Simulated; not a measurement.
Relaxed LaN (rock salt):

```
LaN
1.0
    0.00000     5.25142     5.25142
    2.62571     0.00000     2.62571
    2.62571     2.62571     0.00000
La N
2 2
Direct
  0.25000   0.50000   0.50000
  0.75000   0.50000   0.50000
  0.00000   0.00000   0.00000
  0.50000   0.00000   0.00000
```

A phonon eigenvector at L = (0.5, 0.0, 0.0) is frozen into this cell: atom i moves by Q times the vector below, so Q is the largest atomic displacement, in Å. The cell is held. It is one choice among 2 degenerate patterns. (q is in reciprocal vectors of the primitive cell; the cell shown is doubled to hold the pattern.)

```tsv
atom	x	y	z
La1	0.285	-0.520	0.805
La2	-0.285	0.520	-0.805
```

Atoms not listed stay in place.

Method: PBEsol (plane waves to 420 eV, PAW, scalar-relativistic). k mesh 15×15×15 (Γ-centred), Fermi-Dirac smearing 0.05 eV. E stands for the smeared free energy. With partly filled bands, energies and forces of such displacements shift with the k mesh and the smearing. At this level the bands of LaN touch or barely overlap. LaN is run without spin polarisation. LaN was relaxed with its symmetry unable to fall, and at this level the rock-salt structure is a saddle: it has imaginary phonons at Γ and X, though not at L. The relaxation of LaN began in P3_121 and ended in this group. ΔE is measured from the undisplaced structure. The last digit holds for this mesh only.

```
Q (Å)    ΔE (meV/cell)
-------  -------------
-0.2800       withheld
-0.2333          187.8
-0.1867          120.7
-0.1400           68.1
-0.0933           30.4
-0.0467            7.6
0.0000             0.0
0.0467             7.6
0.0933            30.4
0.1400            68.1
0.1867           120.7
0.2333           187.8
0.2800        withheld
```

Problem. Fit an even polynomial form (powers 2, 4) to the given rows and predict ΔE at Q = -0.2800.

Solution. Least squares on the 11 given rows: ΔE = (3489)·Q² + (-709.5)·Q⁴, in meV/cell with Q in Å; root-mean-square residual 0.04 meV/cell. At -0.2800 the fit gives 269.2 meV/cell; the calculation gives 269.3 meV/cell, so the extrapolation is off by -0.1 (-0.0 %). The quadratic term alone would give 273.5 meV/cell.

(A displaced cell: forces are minus the slopes of the energy, force constants its curvatures, and phonons follow from these.)
